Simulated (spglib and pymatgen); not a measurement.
CuRhO₂ in R-3m

Space group R-3m, hexagonal axes (No. 166); a = b = 3.0859 Å, c = 17.0653 Å, α = β = 90.00°, γ = 120.00°

```tsv
atom	site	symmetry	x	y	z
Cu	3a	-3m	0.0000	0.0000	0.0000
Rh	3b	-3m	0.0000	0.0000	0.5000
O	6c	3m	0.0000	0.0000	0.1072
```

Question: Decompose the zone-centre vibrations into irreducible representations and say which are IR or Raman active.

Answer: Point group -3m, 4 atoms in the primitive cell, 12 modes. Γ = A1g + Eg + 3A2u + 3Eu. Acoustic: A2u + Eu. IR active: 2A2u + 2Eu. Raman active: A1g + Eg. Silent: none. (Labels as in phonopy's character tables, standard setting.)

Structure: Materials Project mp-14116, relaxed with DFT. (spglib and pymatgen; tolerance 0.01 Å.)
